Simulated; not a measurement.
GeSe in a Pnma cell relaxed from a generated MnP-type start, not the GeS-type structure of ordinary GeSe:
```yaml
crystal:
  lattice:
    - [7.75790, 0.00000, 0.00000]
    - [0.00000, 3.83996, 0.00000]
    - [0.00000, 0.00000, 5.82884]
  atoms:
    - { symbol: Ge, position: [0.48859, 0.25000, 0.77520] }
    - { symbol: Ge, position: [0.98859, 0.25000, 0.72480] }
    - { symbol: Ge, position: [0.51141, 0.75000, 0.22480] }
    - { symbol: Ge, position: [0.01141, 0.75000, 0.27520] }
    - { symbol: Se, position: [0.82047, 0.25000, 0.11088] }
    - { symbol: Se, position: [0.32047, 0.25000, 0.38912] }
    - { symbol: Se, position: [0.17953, 0.75000, 0.88912] }
    - { symbol: Se, position: [0.67953, 0.75000, 0.61088] }
```

Relaxed with PBEsol. Special points in fractions of this cell's reciprocal vectors: Γ (0.000, 0.000, 0.000); X (0.500, 0.000, 0.000); S (0.500, 0.500, 0.000); Y (0.000, 0.500, 0.000); Z (0.000, 0.000, 0.500); U (0.500, 0.000, 0.500); R (0.500, 0.500, 0.500); T (0.000, 0.500, 0.500).

### Question
List the band energies nearest the valence-band maximum at these points for DFT-PBEsol with spin–orbit coupling with PAW potentials.

### Answer
In eV from the valence-band maximum; about four levels below and three above (degenerate sets whole), none deeper than 8.9 eV; points with the same levels are listed once.

```csv
k,below,above
Γ,-0.97 -0.97 0.00 0.00,1.68 1.68 1.73 1.73
X,-0.38 -0.38 -0.38 -0.38,1.28 1.28 1.28 1.28
S,-2.08 -2.08 -2.08 -2.08,0.94 0.94 0.94 0.94
Y,-1.31 -1.31 -1.31 -1.31,1.48 1.48 1.48 1.48
Z,-0.70 -0.70 -0.70 -0.70,0.67 0.67 0.67 0.67
U,-1.19 -1.19 -1.19 -1.19,1.16 1.16 1.16 1.16
R,-1.51 -1.51 -1.51 -1.51,2.28 2.28 2.28 2.28
T,-0.74 -0.74 -0.74 -0.74,0.34 0.34 0.34 0.34
```

Space group Pnma. Symmetry was held in the PBEsol relaxation. The volume moved by 33 % from the start of the relaxation.

Potentials: the later of the program's two PAW sets.
